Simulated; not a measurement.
Relaxation of AcTe in the antiNiAs structure, step by step

Method: PBEsol, scalar-relativistic; no spin polarisation; PAW, 600 eV, 4×4×4 k-mesh, Gaussian smearing of 0.05 eV. The datasets are the program's generated set soft_2.

The structure was built from a prototype; whether the compound forms in it isn't claimed.

```yaml
crystal:
  lattice:
    - [5.2972395797, 0.0, 0.0]
    - [-2.6486197899, 4.5875440459, 0.0]
    - [0.0, 0.0, 7.3830551091]
  atoms:
    - { symbol: Ac, position: [0.3333333333, 0.6666666667, 0.25] }
    - { symbol: Ac, position: [0.6666666667, 0.3333333333, 0.75] }
    - { symbol: Te, position: [0.0, 0.0, 0.0] }
    - { symbol: Te, position: [0.0, 0.0, 0.5] }
basis:
  ecutwfc: 600
  ecutrho_ratio: 5
kpoints:
  mp_grid: { grid: [4, 4, 4] }
hamiltonian:
  xc: pbesol
scf:
  occupations: { method: gaussian, width: 0.05 }
output:
  forces: true
  stress: true
  eigenvalues: true
relax:
  f_tol: 0.04
  max_steps: 40
  cell: { stress_tol: 0.4, fix: [volume] }
```

Launched as:
```sh
dft run input.yaml --threads 4 --pin off --max-ram 4096MiB --backend cpu --events-out ev --progress --plain --runs-dir out
```

Positions (Å) and forces (eV/Å) at the first step:

```xyz
4
Lattice="5.297 0.000 0.000 -2.649 4.588 0.000 0.000 0.000 7.383" Properties=species:S:1:pos:R:3:forces:R:3 pbc="T T T"
Ac    0.000    3.058    1.846    0.000    0.000    0.000
Ac    2.649    1.529    5.537    0.000    0.000    0.000
Te    0.000    0.000    0.000    0.000    0.000    0.000
Te    0.000    0.000    3.692    0.000    0.000    0.000
```

Problem. Where does the relaxation end?

Solution. After 5 further evaluations the energy is 174.2 meV/atom lower and the largest force component 0.000 eV/Å; space group P6_3/mmc. The volume was held, and the pressure there is -7.3 GPa, so this isn't the equilibrium cell, whose volume is 36.1 against 44.9 Å³/atom here.
```xyz
4
Lattice="4.924 0.000 0.000 -2.462 4.264 0.000 0.000 0.000 8.544" Properties=species:S:1:pos:R:3 pbc="T T T"
Ac    0.000    2.843    2.136
Ac    2.462    1.421    6.408
Te    0.000    0.000    0.000
Te    0.000    0.000    4.272
```

The course:

```tsv
step	E − E(end) (meV/atom)	largest force component (eV/Å)	P (GPa)	a (Å)	b (Å)	c (Å)	accepted
1	174.20	0.000	-6.66	5.297	5.297	7.383	yes
2	71.86	0.000	-7.06	5.171	5.171	7.747	yes
3	17.74	0.000	-7.26	5.051	5.051	8.120	yes
4	1.53	0.000	-7.34	4.961	4.961	8.417	yes
5	0.15	0.000	-7.35	4.924	4.924	8.544	yes
6	0.00	0.000	-7.35	4.924	4.924	8.544	yes
```

Late in the path the plane-wave basis is renewed for the changed cell, which shifts energy and pressure at the same geometry (Pulay error), so rows before the renewal hold an offset.

Step 3 in full:

```xyz
4
Lattice="5.051 0.000 0.000 -2.526 4.374 0.000 0.000 0.000 8.120" Properties=species:S:1:pos:R:3:forces:R:3 pbc="T T T"
Ac    0.000    2.916    2.030    0.000    0.000    0.000
Ac    2.526    1.458    6.090    0.000    0.000    0.000
Te    0.000    0.000    0.000    0.000    0.000    0.000
Te    0.000    0.000    4.060    0.000    0.000    0.000
```

Cost: 23 s on 4 threads of Arm Neoverse V1 (shared host), peak memory 1 GiB.

Spin–orbit coupling, which matters for such heavy elements, is left out. The k-mesh is coarse, so small energy differences aren't converged.
